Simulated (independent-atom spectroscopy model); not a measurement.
**Ti₅SiSb₂: ion backscattering**

Material: Ti₅SiSb₂, density 6.133 g/cm³ (from a DFT-relaxed cell). Simulated ion backscattering from a thin film (Rutherford cross sections with L'Ecuyer screening, mean atomic weights, no energy loss or resonances); ideal resolution, and atoms about as light as the ion give no peak.

Conditions: 2 MeV ⁷Li ions, scattering angle 150°.

```
energy (keV)  assignment  relative intensity  kinematic factor  cross section (b/sr)
         771          Si                 3.4            0.3853                 0.585
        1152          Ti                45.5            0.5762                  1.55
        1613          Sb               100.0            0.8063                  8.53
```
